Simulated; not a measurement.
A starting guess for Sn:

```yaml
crystal:
  lattice:
    - [-2.91590, 2.91590, 1.59095]
    - [2.91590, -2.91590, 1.59095]
    - [2.91590, 2.91590, -1.59095]
  atoms:
    - { symbol: Sn, position: [0.75000, 0.25000, 0.50000] }
    - { symbol: Sn, position: [0.00000, 0.00000, 0.00000] }
```

What pressure does DFT-PBEsol with PAW potentials find here?

-0.4 GPa.

Cell and atoms are relaxed under the start's symmetry. What changes?

The volume shrinks by 0.8 % and the energy changes by 0 meV/atom; space group I4_1/amd. Structure at the end of this first relaxation, on a 12 × 12 × 12 k-mesh:
```yaml
crystal:
  lattice:
    - [-2.91307, 2.91307, 1.58206]
    - [2.91307, -2.91307, 1.58206]
    - [2.91307, 2.91307, -1.58206]
  atoms:
    - { symbol: Sn, position: [0.75000, 0.25000, 0.50000] }
    - { symbol: Sn, position: [0.00000, 0.00000, 0.00000] }
```

The PBEsol relaxation kept the symmetry of its start. Spin–orbit coupling is left out wherever it is not named.

Potentials: the later of the program's two PAW sets.
